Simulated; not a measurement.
### Question
LaSe (rock salt, Fm-3m) is relaxed with plane-wave PAW PBE. What lattice parameters of the conventional cell result?

### Answer
a = 6.106 Å.

### Question
Is it a metal or does it have a gap at this level?

### Answer
No gap at this level.

The workflow started from an entry of the Crystallography Open Database (COD). Its standing as an ambient phase is unchecked. The cell was relaxed with PBE under the symmetry of its start; its stability against distortions is not shown here. With an odd number of electrons in the cell and no spin polarisation, the count alone makes it a metal. Spin–orbit coupling is left out wherever it is not named.

Potentials: the later of the program's two PAW sets.
